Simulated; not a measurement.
HgSe (zinc blende, space group No. 216) under volume change, r²SCAN in a plane-wave PAW code, scaled uniformly.

```json
[
 {"V (Å³/atom)": "26.890", "E − E(relaxed) (meV/atom)": "45.1", "P (GPa)": "5.97"},
 {"V (Å³/atom)": "27.777", "E − E(relaxed) (meV/atom)": "18.8", "P (GPa)": "3.61"},
 {"V (Å³/atom)": "28.663", "E − E(relaxed) (meV/atom)": "[?]", "P (GPa)": "[?]"},
 {"V (Å³/atom)": "29.550", "E − E(relaxed) (meV/atom)": "0.0", "P (GPa)": "0.00"},
 {"V (Å³/atom)": "30.436", "E − E(relaxed) (meV/atom)": "[?]", "P (GPa)": "[?]"},
 {"V (Å³/atom)": "31.323", "E − E(relaxed) (meV/atom)": "14.8", "P (GPa)": "-2.53"},
 {"V (Å³/atom)": "32.209", "E − E(relaxed) (meV/atom)": "31.6", "P (GPa)": "-3.49"}
]
```

Some entries are withheld; supply them.


- 28.663, E − E(relaxed) (meV/atom): 4.4
- 28.663, P (GPa): 1.65
- 30.436, E − E(relaxed) (meV/atom): 3.9
- 30.436, P (GPa): -1.38

What does a third-order Birch–Murnaghan fit give for V₀, B₀ and B′?

V₀ = 29.55 Å³/atom, B₀ = 50.1 GPa, B′ = 4.9.

Space group F-43m (zinc blende). The cell was relaxed with r²SCAN under the symmetry of its start; of distortions, only those at the zone centre were tested. Spin–orbit coupling is left out wherever it is not named.

Potentials: the later of the program's two PAW sets.
